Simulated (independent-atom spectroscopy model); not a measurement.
**X-ray reflectivity of ZnO / SiO₂**

Simulated: specular X-ray reflectivity by Parratt recursion with Névot-Croce roughness and Henke factors; no beam divergence or background; θ is the grazing angle of incidence, not 2θ. Photon energy 8047.8 eV; layers from the top.

| layer | density (g/cm³) | thickness (nm) | roughness of its top (nm) |
| --- | --- | --- | --- |
| ZnO | 5.2 | 3.09 | 0.29 |
| SiO₂ | 2.2 | substrate | 0.31 |

(θ (°), log₁₀ R): (0.100, -0.01), (0.150, -0.01), (0.200, -0.03), (0.250, -0.62), (0.300, -0.94), (0.350, -1.17), (0.400, -1.35), (0.450, -1.51), (0.500, -1.65), (0.550, -1.79), (0.600, -1.92), (0.650, -2.05), (0.700, -2.18), (0.750, -2.30), (0.800, -2.43), (0.850, -2.56), (0.900, -2.70), (0.950, -2.84), (1.000, -2.98), (1.050, -3.14), (1.100, -3.30), (1.150, -3.47), (1.200, -3.66), (1.250, -3.86), (1.300, -4.07), (1.350, -4.29), (1.400, -4.48), (1.450, -4.62), (1.500, -4.67), (1.550, -4.64), (1.600, -4.58), (1.650, -4.51), (1.700, -4.46), (1.750, -4.41), (1.800, -4.39), (1.850, -4.37), (1.900, -4.37), (1.950, -4.39), (2.000, -4.41), (2.050, -4.44)

The reflectivity stays below one half from 0.25° on. Away from its ends the grid shows 1 minimum deeper than 0.02 in log₁₀ R, and log₁₀ R is -4.4 at 2.05°.
